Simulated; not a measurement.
Relaxed-ion elastic tensor of YOF in space group R-3m (No. 166; Y on 6c, O on 6c, F on 6c) in GPa (Voigt order), plane-wave PAW LDA; density 5.49 g/cm³, 12.48 Å³ per atom.

|  | 1 | 2 | 3 | 4 | 5 | 6 |
|---|---|---|---|---|---|---|
| 1 | 261 | 117 | 112 | 24.3 | 0.0 | 0.0 |
| 2 | 117 | 261 | 112 | -24.3 | 0.0 | 0.0 |
| 3 | 112 | 112 | 236 | 0.0 | 0.0 | 0.0 |
| 4 | 24.3 | -24.3 | 0.0 | 86.3 | 0.0 | 0.0 |
| 5 | 0.0 | 0.0 | 0.0 | 0.0 | 86.3 | 24.3 |
| 6 | 0.0 | 0.0 | 0.0 | 0.0 | 24.3 | 72.3 |

Question: Is the crystal mechanically stable?

Answer: Yes: the smallest eigenvalue of C is 54.0 GPa.

Question: Work out the Voigt, Reuss and Hill averages.

Answer: K_V = 160, K_R = 160, K_H = 160; G_V = 76.8, G_R = 70.3, G_H = 73.6 GPa.

Question: Give Young's modulus, Poisson's ratio, Pugh's ratio and the universal anisotropy index.

Answer: E = 9KG/(3K + G) = 191 GPa; ν = 0.30; K/G = 2.17 (ductile by the Pugh limit of 1.75); A_U = 5G_V/G_R + K_V/K_R − 6 = 0.47.

Question: Estimate the sound speeds and the Debye temperature.

Answer: v_l = √((K + 4G/3)/ρ) = 6850 m/s, v_t = √(G/ρ) = 3660 m/s, mean 4090 m/s; Θ = (h/k)(3n/4πV)^(1/3) v_m = 525 K.

Question: How much does each axis shrink under pressure?

Answer: Linear compressibilities β_i = Σ_j S_ij (j = 1 to 3): x 1.9, y 1.9, z 2.4 per TPa.

The first step of the workflow began from a Materials Project structure, measured or hypothetical; the Crystallography Open Database files this formula in space group No. 166, but the cells were not matched. Its standing as an ambient phase is unchecked. Symmetry was held in the LDA relaxation; whether a distortion lowers the energy is not shown. The run is not spin-polarised.

Potentials: the earlier of the program's two PAW sets. The files were generated under PBE; for other functionals the program regenerates the frozen cores, and for LDA and PBEsol the local potential too.
